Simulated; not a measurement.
NaCl (CsCl type, space group No. 221) under volume change, DFT-HSE06 with PAW potentials, scaled uniformly.

```json
[
 {"V (Å³/atom)": "19.210", "E − E(relaxed) (meV/atom)": "17.3", "P (GPa)": "3.18", "gap on the k-mesh (eV)": "5.73"},
 {"V (Å³/atom)": "19.843", "E − E(relaxed) (meV/atom)": "7.2", "P (GPa)": "1.94", "gap on the k-mesh (eV)": "5.59"},
 {"V (Å³/atom)": "20.476", "E − E(relaxed) (meV/atom)": "1.7", "P (GPa)": "0.88", "gap on the k-mesh (eV)": "5.47"},
 {"V (Å³/atom)": "21.109", "E − E(relaxed) (meV/atom)": "0.0", "P (GPa)": "0.01", "gap on the k-mesh (eV)": "5.36"},
 {"V (Å³/atom)": "21.743", "E − E(relaxed) (meV/atom)": "?", "P (GPa)": "?", "gap on the k-mesh (eV)": "?"},
 {"V (Å³/atom)": "22.376", "E − E(relaxed) (meV/atom)": "5.8", "P (GPa)": "-1.38", "gap on the k-mesh (eV)": "5.15"},
 {"V (Å³/atom)": "23.009", "E − E(relaxed) (meV/atom)": "?", "P (GPa)": "?", "gap on the k-mesh (eV)": "?"}
]
```

Problem. What belongs in the gaps?

Solution. 
- 21.743, E − E(relaxed) (meV/atom): 1.5
- 21.743, P (GPa): -0.75
- 21.743, gap on the k-mesh (eV): 5.25
- 23.009, E − E(relaxed) (meV/atom): 12.3
- 23.009, P (GPa): -1.91
- 23.009, gap on the k-mesh (eV): 5.06

Problem. What does a third-order Birch–Murnaghan fit give for V₀, B₀ and B′?

Solution. V₀ = 21.11 Å³/atom, B₀ = 27.1 GPa, B′ = 4.7.

Problem. How does the gap respond to pressure near equilibrium?

Solution. dE_g/d ln V ≈ -3.7 eV, so dE_g/dP = −(dE_g/d ln V)/B₀ ≈ 140 meV/GPa (for the gap sampled on this mesh).

Space group Pm-3m (CsCl type). This is a known high-pressure phase of the composition, computed here at zero pressure and temperature. The cell was relaxed with HSE06 under the symmetry of its start; whether a distortion lowers the energy is not shown.

Potentials: the later of the program's two PAW sets.
